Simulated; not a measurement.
## Notes on Tl$_{2}$S

```xyz
3
Lattice="-0.0150 3.8491 3.7080 3.8186 -0.0638 3.7568 3.6580 3.7373 0.0968" Properties=species:S:1:pos:R:3 pbc="T T T"
S     7.1996    3.7615    3.9441
Tl    1.7726    1.4036    1.8279
Tl    5.5106    5.8190    5.8123
```

Level: BLYP, no spin polarisation; 420 eV; 4×4×4 Γ-centred mesh; fermi-dirac occupations (width 0.1 eV); the program, fixed geometry.

**Question.** Which orbitals make up the band edges?

**Answer.** Within 0.7 eV of the edges, the states project mainly on S p (61 %), Tl p (18 %) and Tl s (17 %) below the gap and on Tl p (50 %) and S p (35 %) above it.

**Question.** Which element gives electrons and which takes them?

**Answer.** Bader charges in e: Tl +0.45, S -0.91. In the mean Tl gives up most and S takes most.

**Question.** Where is the largest force?

**Answer.** The largest is on Tl2: 0.88 eV/Å, components (0.01, 0.87, 0.15). It makes 123° with the line to a nearest neighbour, S1 at 2.99 Å.

**Question.** What is the band gap?

**Answer.** The gap is 0.30 eV, indirect (the least direct gap found is 0.50 eV). A semilocal functional usually gives too small a gap.

Origin: a cell with some sites substituted, so it need not be a known compound. Caveats: no spin-orbit coupling, which can shift this gap by tenths of an eV; the gap is not wide against the smearing; forces of this functional can be a tenth off on these datasets.

The run behind this (3 atoms in its input) took 20 s of wall time on 2 threads (processor not recorded). The program was a development build.
